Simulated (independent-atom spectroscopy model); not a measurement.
## KRb₂FeF₆: X-ray fluorescence

Material: KRb₂FeF₆, density 3.617 g/cm³ (from a cell in the Crystallography Open Database). Calculated with the Sherman equation for a thick sample under monochromatic light: primary fluorescence only, ideal detector. Only a fixed set of main lines is modelled (Kα, Kβ; from Sc Lℓ, Lη, Lα, Lβ1-4,6,15, Lγ1-3; from Gd Mα and Mβ, which are rough), and Siegbahn partners within 80 eV are merged at their weighted mean. Lines under 1 keV or 0.3 % are left out.

Input settings:

```yaml
task: "xrf"
elements: ["K", "Rb", "Fe", "F"]
counts: [1, 2, 1, 6]
density: 3.617   # g/cm^3
photon_energy: 40.0   # keV
incidence_angle: 90   # deg
take_off_angle: 30   # deg
```

Conditions: 40 keV photons, incidence 90°, take-off 30° from the surface.

```csv
energy (keV),assignment,relative intensity,depth (μm)
6.400,"Fe Kα1,2",1.5,10
13.375,"Rb Kα1,2",100.0,46
14.958,"Rb Kβ1,3",20.6,60
15.185,Rb Kβ2,2.4,63
```

The depth is the 1/e sampling depth of each line in this geometry.

No peak is listed for K, F: its lines are not excited, lie outside the range or fall under the cut.
